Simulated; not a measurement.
TiPbO$_{3}$ (tetragonal-perovskite type, space group P4mm)

```
TiPbO3
1.0
    3.83842     0.00000     0.00000
    0.00000     3.83842     0.00000
    0.00000     0.00000     4.78436
Ti Pb O
1 1 3
Direct
  0.50000   0.50000   0.48117
  0.00000   0.00000   0.04019
  0.50000   0.50000   0.84483
  0.50000   0.00000   0.36990
  0.00000   0.50000   0.36990
```

Equation-of-state scan: isotropic scaling of the cell above, V₀ being its volume. The atoms relax within the cell's symmetry.

All values below come from PBE (plane waves to 420 eV, PAW, scalar-relativistic). k mesh 9×9×7 (Γ-centred), Fermi-Dirac smearing 0.05 eV. E stands for the smeared free energy. Stress and pressure are positive under compression. Some relaxations began with atoms very close together and may have settled on another branch. With the shape held, the modulus is that of even scaling; a crystal free to change shape is softer. Spin-orbit coupling is left out, though Pb is heavy. The PAW data are the program's earlier set. TiPbO3 is run without spin polarisation. TiPbO3 was relaxed with its symmetry unable to fall. The zero of ΔE is the relaxed starting cell.

```tsv
V (Å³/atom)	ΔE (meV/atom)
12.688	withheld
12.970	27.7
13.252	14.8
13.534	6.2
13.816	1.5
14.098	0.0
14.380	1.4
14.662	5.1
14.944	11.0
15.226	18.7
15.508	28.0
```

Problem. Fit a third-order Birch-Murnaghan form (E₀, V₀, B₀, B₀′ free) to the given rows and predict ΔE at V = 12.688.

Solution. Least squares on the 10 given rows: ΔE = E₀ + (9V₀B₀/16)·y²·[2 + (B₀′ − 4)y], y = (V₀/V)^(2/3) − 1, with V₀ = 14.098 Å³/atom, B₀ = 80.27 GPa (160.2 GPa = 1 eV/Å³; the term in eV is multiplied by 1000), B₀′ = 6.29, E₀ = 0.00 meV/atom; root-mean-square residual 0.03 meV/atom. At 12.688 the fit gives 45.6 meV/atom; the calculation gives 45.6 meV/atom, the same to the digits shown. For the pressure the fit gives 11.8 GPa against the computed 11.7 GPa.

(A scan under strain: stresses follow from slopes of the energy per volume, elastic moduli from its curvatures.)
